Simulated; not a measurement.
Mg₃SnO (anti-perovskite), relaxed and computed with several functionals (plane waves, PAW).

```json
[
 {"functional": "PBEsol", "a (Å)": "4.348", "ΔH_f (eV/atom)": "-1.07", "B₀ by P(V) fit (GPa)": "73.6"},
 {"functional": "PBE", "a (Å)": "?", "ΔH_f (eV/atom)": "?", "B₀ by P(V) fit (GPa)": "?"},
 {"functional": "r²SCAN", "a (Å)": "4.345", "ΔH_f (eV/atom)": "-1.13", "B₀ by P(V) fit (GPa)": "78.4"}
]
```

### Question
Some entries are withheld; supply them.

### Answer

- PBE, a (Å): 4.391
- PBE, ΔH_f (eV/atom): -1.02
- PBE, B₀ by P(V) fit (GPa): 70.4

Typed or built starts, not in the databases checked: Mg3SnO, anti-perovskite. All cells were relaxed under the symmetry of their starts (and spin orders); stability against distortions was not tested throughout. Spin–orbit coupling is left out wherever it is not named.

Potentials: the later of the program's two PAW sets.

The program is a plane-wave DFT code.

Formation energies count from the lowest solids of the elements computed at the same level, not from gases.
